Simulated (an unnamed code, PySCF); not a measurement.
A molecule has these computed properties:

| Quantity | Result |
|---|---|
| atomisation energy (CCSD(T)/CBS(def2-TZVPP,def2-QZVPP) + [CCSDT(Q) - CCSD(T)]/def2-QZVPP + [CCSDTQ - CCSDT(Q)]/def2-SVP, the unnamed code; electronic, to ground-state atoms. No spin-orbit coupling) | 261.1 kcal/mol |
| highest occupied level (CAM-B3LYP/def2-TZVPD, PySCF; gas phase, geometry B3LYP-D3(BJ)/def2-TZVPD) | -10.54 eV |
| orbital gap (CAM-B3LYP/def2-TZVPD, PySCF; gas phase, geometry PBE0-D3(BJ)/def2-TZVPD) | 11.03 eV |
| mean static polarisability (CAM-B3LYP/def2-TZVPD, PySCF; gas phase, geometry B3LYP-D3(BJ)/def2-TZVPD) | 44.8 bohr³ |
| dipole moment (CAM-B3LYP/def2-TZVPD, PySCF; gas phase, geometry B3LYP-D3(BJ)/def2-TZVPD) | 0.00 D |
| dipole moment (PBE/def2-TZVPD, PySCF; gas phase, geometry PBE0-D3(BJ)/def2-TZVPD) | 0.00 D |
| orbital gap (CAM-B3LYP/def2-TZVPD, PySCF; gas phase, geometry B3LYP-D3(BJ)/def2-TZVPD) | 11.01 eV |
| orbital gap (PBE/def2-TZVPD, PySCF; gas phase, geometry PBE0-D3(BJ)/def2-TZVPD) | 7.12 eV |
| dipole moment (CAM-B3LYP/def2-TZVPD, PySCF; gas phase, geometry PBE0-D3(BJ)/def2-TZVPD) | 0.00 D |

Identify it.
A. Cl2Sn (SMILES [Cl][Sn][Cl])
B. H4Sn (SMILES [SnH4])
C. H3Sn (SMILES [SnH3], multiplicity 2)
D. SSn (SMILES [S]=[Sn])

B, H4Sn (SMILES [SnH4]). The others differ: H3Sn (SMILES [SnH3], multiplicity 2) has dipole moment 0.28 D (PBE/def2-TZVPD, PySCF) and atomisation energy 181.6 kcal/mol (CCSD(T)/CBS(def2-TZVPP,def2-QZVPP) + [CCSDT(Q) - CCSD(T)]/def2-QZVPP + [CCSDTQ - CCSDT(Q)]/def2-SVP, the unnamed code); SSn (SMILES [S]=[Sn]) has dipole moment 3.26 D (PBE/def2-TZVPD, PySCF; gas phase, geometry PBE-D3(BJ)/def2-TZVP) and orbital gap 3.09 eV (PBE/def2-TZVPD, PySCF; gas phase, geometry PBE-D3(BJ)/def2-TZVP); Cl2Sn (SMILES [Cl][Sn][Cl]) has dipole moment 3.08 D (PBE/def2-TZVPD, PySCF; gas phase, geometry PBE0-D3(BJ)/def2-TZVP) and orbital gap 3.19 eV (PBE/def2-TZVPD, PySCF; gas phase, geometry PBE0-D3(BJ)/def2-TZVP).
